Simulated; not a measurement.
A run. Input:

Input:
```yaml
crystal:
  lattice:
    - [4.3307737552, 0.0, 0.0]
    - [-2.1653868776, 3.7505600901, 0.0]
    - [0.0, 0.0, 7.2955439241]
  atoms:
    - { symbol: Y, position: [0.6666666667, 0.3333333333, 0.7682445231] }
    - { symbol: Y, position: [0.6666666667, 0.3333333333, 0.2376639098] }
    - { symbol: Ga, position: [0.3333333333, 0.6666666667, 0.0199654834] }
    - { symbol: Ga, position: [0.3333333333, 0.6666666667, 0.4578924969] }
    - { symbol: Ga, position: [0.0, 0.0, 0.5469091409] }
    - { symbol: Cu, position: [0.0, 0.0, 0.9693144459] }
kpoints:
  mp_grid: { grid: [11, 11, 6] }
  band_path:
    path:
      - [[0.0, 0.0, 0.0], [0.5, 0.0, 0.0], [0.3333333333, 0.3333333333, 0.0], [0.0, 0.0, 0.0], [0.0, 0.0, 0.5], [0.5, 0.0, 0.5], [0.3333333333, 0.3333333333, 0.5], [0.0, 0.0, 0.5]]  # Γ-M-K-Γ-A-L-H-A
      - [[0.5, 0.0, 0.5], [0.5, 0.0, 0.0]]  # L-M
      - [[0.3333333333, 0.3333333333, 0.5], [0.3333333333, 0.3333333333, 0.0]]  # H-K
    npoints: 12
hamiltonian:
  xc: r2scan
  pseudopotentials: { kind: paw }
scf:
  n_extra_bands: 12
  convergence: { dr2_threshold: 0.0000000001 }
  occupations: { method: gaussian, width: 0.1 }
checkpoint: { write: metal.run }
output:
  forces: true
  stress: true
  eigenvalues: true
  cutoff_correction: 700 eV
  dos:
    e_range: [-15.0, 12.0]
    de: 0.05
    nscf_kmesh: { grid: [17, 17, 9] }
    projected: { site_lists: { cell: [Cu, Ga, Y] } }
```

Output (shortened):

```
Pseudopotential: Y, paw, valence charge 11
Pseudopotential: Ga, paw, valence charge 13
Pseudopotential: Cu, paw, valence charge 19
Functional definition: r2SCAN
Crystal: 6 atoms, lattice volume = 118.500 Å³
Basis set: ecut = 500 eV, 2997 PW (Γ), exchange–correlation on 128×128×216 points (64 copies of the dense FFT grid, shifted against one another)
Bands: 52, of which v1, the nominal top of the filled ones, is band 40 counted from 1 (39 counted from 0)
Symmetry: 6 space group operations
Space group: P3m1 (ITA 156), of the structure as read, at distance tolerance 4.9e-5 Å
k-points: 84 of 726 (time reversal used)
SCF iter   1: F=—  HF=-25725.605393 eV  |F-HF|=—  |Δ(HF+E_count)|=         —  Δρ=2.19e-2  dr2=5.97e-1  dr2_τ=1.50e-2  ethr=1.77e-3  ⟨swp⟩=5.9  Hψ=15072  notcnv=0  defer=28
preconditioner: auto → Kerker (q_TF=auto, 2.555 Å⁻¹)
SCF iter   2: F=—  HF=-25725.666135 eV  |F-HF|=—  |Δ(HF+E_count)|=   6.07e-2  Δρ=1.79e-2  dr2=2.32e-1  dr2_τ=2.86e-3  ethr=7.47e-4  ⟨swp⟩=2.0  Hψ=8908  notcnv=0  defer=421
SCF iter   3: F=—  HF=-25725.618593 eV  |F-HF|=—  |Δ(HF+E_count)|=   4.75e-2  Δρ=7.29e-3  dr2=1.30e-1  dr2_τ=2.94e-4  ethr=2.90e-4  ⟨swp⟩=2.0  Hψ=7893  notcnv=0  defer=421
SCF iter   4: F=—  HF=-25725.602486 eV  |F-HF|=—  |Δ(HF+E_count)|=   1.61e-2  Δρ=2.57e-3  dr2=2.54e-2  dr2_τ=1.74e-4  ethr=1.62e-4  ⟨swp⟩=1.0  Hψ=5044  notcnv=0  defer=417
SCF iter   5: F=—  HF=-25725.599528 eV  |F-HF|=—  |Δ(HF+E_count)|=   2.96e-3  Δρ=2.39e-3  dr2=7.15e-3  dr2_τ=6.13e-5  ethr=3.18e-5  ⟨swp⟩=2.1  Hψ=5123  notcnv=0  defer=417
SCF iter   6: F=—  HF=-25725.599609 eV  |F-HF|=—  |Δ(HF+E_count)|=   8.10e-5  Δρ=1.25e-3  dr2=2.99e-3  dr2_τ=1.75e-5  ethr=8.93e-6  ⟨swp⟩=2.0  Hψ=4901  notcnv=0  defer=417
SCF iter   7: F=—  HF=-25725.599426 eV  |F-HF|=—  |Δ(HF+E_count)|=   1.84e-4  Δρ=5.09e-4  dr2=3.30e-4  dr2_τ=2.04e-6  ethr=3.74e-6  ⟨swp⟩=2.0  Hψ=4789  notcnv=0  defer=417
SCF iter   8: F=—  HF=-25725.599421 eV  |F-HF|=—  |Δ(HF+E_count)|=   4.97e-6  Δρ=1.27e-4  dr2=1.89e-5  dr2_τ=1.88e-7  ethr=4.13e-7  ⟨swp⟩=2.0  Hψ=5461  notcnv=0  defer=417
SCF iter  16: F=-25725.599411 eV  HF=-25725.599411 eV  |F-HF|=4.37e-11  |Δ(HF+E_count)|=  1.06e-10  Δρ=2.08e-7  dr2=8.91e-11  dr2_τ=6.41e-13  ethr=1.00e-12  ⟨swp⟩=9.4  Hψ=16826  notcnv=0
SCF 1 converged in 16 iterations: F = -25725.599411 eV  dr2 = 8.91e-11
NSCF: frozen V_eff on 111 k-points
NSCF: frozen V_eff on 261 k-points
SCF converged after 16 iterations
Free energy (F): -25725.599411 eV
Harris-Foulkes:  -25725.599411 eV  (|F-HF|=4.37e-11)
Internal energy: -25725.594180 eV  (E = F + TS)
E sigma→0 (E₀):  -25725.596796 eV
Entropy (-TS):   -0.005231 eV (-0.872 meV/atom)
Estimated correction to a cutoff of 700 eV: -0.007481 eV
Fermi energy:    11.686156 eV
--- Per-component energies (eV) ---
  E_band       = -742.025908
  E_kinetic    = 1258.673012
  E_local      = -12120.293619  (includes V_loc(G=0)·N_el)
  E_nonlocal   = 1762.173467
  E_hartree    = 5455.652906
  E_xc         = -611.614354
  E_vxc        = -754.702698  (∫ρ·V_xc dr)
  E_paw        = -13360.243053  (= ΣΔE_a)
  E_vpaw       = -1842.726583  (= ΣTr[D̂ρ^β])
  E_aug_tail   = 0.000034  (compensation charges beyond the density's cutoff)
  E_vtau       = 43.545187  (kinetic-family band-sum trace: ∫τ·v_τ [+ j·A + Jᵃ·Aᵃ] dr)
  E_ewald      = -8107.374350
  E_core_change = -2.568224  (= ΣΔE_core)
  E_smearing   = -0.005231  (= −TS)
  E_closure    = 0.000000  (closes the sum)
  Σ components = -25725.599411   (vs F -25725.599411, Δ=0.00e0)
  [band-id]    e_kinetic+e_local+e_nonlocal+2·e_hartree+e_vxc+e_vpaw+e_augmentation_tail+e_vtau = -742.025386   (vs E_band -742.025908, Δ=5.23e-4)
--- Forces (eV/Å), atoms counted from 1 ---
  atom   1  Y      0.00000000     0.00000000    -0.00013523
  atom   2  Y      0.00000000     0.00000000     0.00015414
  atom   3  Ga     0.00000000     0.00000000    -0.00099823
  atom   4  Ga     0.00000000     0.00000000     0.00003775
  atom   5  Ga     0.00000000     0.00000000     0.00017381
  atom   6  Cu     0.00000000     0.00000000     0.00077003
  max |Σ_I F_I| component: 2.27e-6 eV/Å
--- Stress (GPa, compression-positive) ---
        0.005722       0.000000       0.000000
        0.000000       0.005722       0.000000
        0.000000       0.000000      -0.008584
  P = ⅓ Tr σ = 0.0010 GPa (0.010 kbar)
--- Band table (eV; the first three rows and the last of 84) ---
  k-point 0: bands = ["-105.0813", "-60.9100", "-60.9100", "-60.8431", "-32.5517", "-32.4612", "-12.0923", "-11.8956", "-11.8956", "-11.8025", "-11.8025", "-11.7407", "-3.7973", "-3.7973", "-3.7509", "-3.7509", "-3.7049", "-3.5339", "-3.5078", "-3.5078", …
  k-point 1: bands = ["-105.0813", "-60.9100", "-60.9100", "-60.8431", "-32.5514", "-32.4615", "-12.0755", "-11.8948", "-11.8948", "-11.8033", "-11.8033", "-11.7589", "-3.7973", "-3.7973", "-3.7508", "-3.7508", "-3.7045", "-3.5339", "-3.5076", "-3.5076", …
  k-point 2: bands = ["-105.0813", "-60.9100", "-60.9100", "-60.8431", "-32.5509", "-32.4620", "-12.0341", "-11.8932", "-11.8932", "-11.8050", "-11.8050", "-11.8030", "-3.7974", "-3.7974", "-3.7507", "-3.7507", "-3.7039", "-3.5338", "-3.5074", "-3.5074", …
  k-point 83: bands = ["-105.0813", "-60.9100", "-60.9100", "-60.8431", "-32.5460", "-32.4576", "-11.9864", "-11.9626", "-11.9429", "-11.8755", "-11.8576", "-11.8146", "-3.9014", "-3.7878", "-3.7742", "-3.6901", "-3.6602", "-3.5817", "-3.5300", "-3.4768", …
```

Cost: very roughly 7 core-minutes on shared cores.

The workflow started from a Materials Project entry (that database holds measured and hypothetical structures alike); the Crystallography Open Database copy checked does not list it. With Ga and Cu taken as one species the cell has the higher symmetry P-3m1, so it may be an ordered model of a mixed-site phase. Its standing as an ambient phase is unchecked. The cell was relaxed with r²SCAN under the symmetry of its start; whether a distortion lowers the energy is not shown. The run is not spin-polarised. Spin–orbit coupling is left out wherever it is not named.

Potentials: the later of the program's two PAW sets.

The program is a plane-wave DFT code.
